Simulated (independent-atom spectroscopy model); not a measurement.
**Ion backscattering of CsNd₅Se₈**

Material: CsNd₅Se₈, density 6.438 g/cm³ (from a DFT-relaxed cell). Calculated for a thin film: kinematic factor at the mean atomic weight, Rutherford cross section in the laboratory frame with L'Ecuyer screening, area = atoms × cross section. Energy loss, isotope splitting and nuclear resonances are left out, resolution is ideal, and atoms about as light as the ion give no peak.

Input settings:

```yaml
task: "rbs"
elements: ["Cs", "Nd", "Se"]
counts: [1, 5, 8]
density: 6.438   # g/cm^3
ion: "He"
ion_energy: 1.0   # MeV
scattering_angle: 170   # deg
```

Conditions: 1 MeV ⁴He ions, scattering angle 170°.

```
energy (keV)  assignment  relative intensity  kinematic factor  cross section (b/sr)
         818          Se                51.8            0.8176                  5.99
         887          Cs                16.8            0.8873                  15.6
         896          Nd               100.0            0.8957                  18.5
```
